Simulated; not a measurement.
Ta3N5:
Space group Cmcm (No. 63); a = 3.902 Å, b = 10.305 Å, c = 10.339 Å, α = β = γ = 90.00°

```
atom  site  symmetry       x       y       z
----  ----  --------  ------  ------  ------
Ta      4c       m2m  0.0000  0.1977  0.2500
Ta      8f       m..  0.0000  0.1334  0.5595
N       8f       m..  0.0000  0.0469  0.1193
N       8f       m..  0.0000  0.3086  0.0739
N       4c       m2m  0.0000  0.2367  0.7500
```
(The calculation used a cell of 16 atoms; values per cell refer to that cell.)

Relaxed with PBE.

Question: Which orbitals make up the states near the band edges at the PBE level (PAW)?

Answer: Top 1 eV of the valence band: N 2p 87 %, Ta 5d 8 %. Bottom 1 eV of the conduction band: Ta 5d 82 %, N 2p 13 %. Projections are on Löwdin-orthogonalised atomic valence shells; empty p or d shells of many metals are not among them.

Question: Tabulate the density of states.

Answer: States/eV per cell of 16 atoms, in 0.25 eV bins, energy from the valence-band maximum.

```csv
E (eV),total,N 2p,Ta 5d,Ta 6s
-7.86,0.00,0.00,0.00,0.00
-7.61,0.00,0.00,0.00,0.00
-7.36,0.00,0.00,0.00,0.00
-7.11,0.00,0.00,0.00,0.00
-6.86,0.00,0.00,0.00,0.00
-6.61,0.00,0.00,0.00,0.00
-6.36,0.00,0.00,0.00,0.00
-6.11,3.30,1.95,0.95,0.29
-5.86,5.82,3.37,1.80,0.43
-5.61,8.49,4.98,2.61,0.60
-5.36,9.17,5.44,2.84,0.54
-5.11,9.01,5.27,3.13,0.29
-4.86,11.27,6.62,4.17,0.15
-4.61,20.28,12.00,7.53,0.20
-4.36,12.34,7.36,4.50,0.13
-4.11,14.63,9.03,5.01,0.15
-3.86,13.02,8.25,4.19,0.15
-3.61,8.44,5.30,2.73,0.13
-3.36,8.89,5.70,2.71,0.18
-3.11,6.76,4.42,1.94,0.17
-2.86,8.08,5.47,2.11,0.18
-2.61,8.92,6.24,2.19,0.13
-2.36,8.85,6.40,1.94,0.14
-2.11,10.27,7.62,2.09,0.12
-1.86,11.20,8.40,2.17,0.15
-1.61,12.38,9.61,2.08,0.18
-1.36,10.39,8.41,1.46,0.12
-1.11,10.30,8.68,1.12,0.12
-0.86,13.32,11.44,1.31,0.12
-0.61,10.78,9.51,0.81,0.07
-0.36,3.50,3.13,0.23,0.02
-0.11,0.59,0.54,0.03,0.00
0.14,0.00,0.00,0.00,0.00
0.39,0.00,0.00,0.00,0.00
0.64,0.00,0.00,0.00,0.00
0.89,0.00,0.00,0.00,0.00
1.14,0.00,0.00,0.00,0.00
1.39,0.35,0.02,0.32,0.00
1.64,1.53,0.16,1.35,0.00
1.89,4.71,0.55,3.94,0.09
2.14,6.09,0.89,4.83,0.16
2.39,7.34,1.27,5.53,0.23
2.64,10.25,1.70,7.87,0.24
2.89,13.95,2.21,10.91,0.23
3.14,12.70,1.86,10.08,0.18
3.39,12.13,1.83,9.58,0.18
3.64,14.55,2.45,11.10,0.30
3.89,13.57,2.59,10.00,0.30
4.14,9.72,2.16,6.82,0.19
4.39,3.79,1.00,2.49,0.05
4.64,5.08,1.48,3.10,0.10
4.89,9.05,2.70,5.45,0.18
5.14,9.00,2.73,5.41,0.16
5.39,5.27,1.60,3.04,0.16
5.64,2.42,0.58,1.12,0.26
5.89,2.80,0.57,1.08,0.38
6.14,5.94,1.36,2.48,0.50
```

The workflow started from a Materials Project entry (that database holds measured and hypothetical structures alike); the Crystallography Open Database files this formula in space group No. 63, but the cells were not matched. Its standing as an ambient phase is unchecked. The PBE relaxation kept the symmetry of its start; whether a distortion lowers the energy is not shown. The run is not spin-polarised. Spin–orbit coupling is left out wherever it is not named.

Potentials: the later of the program's two PAW sets.
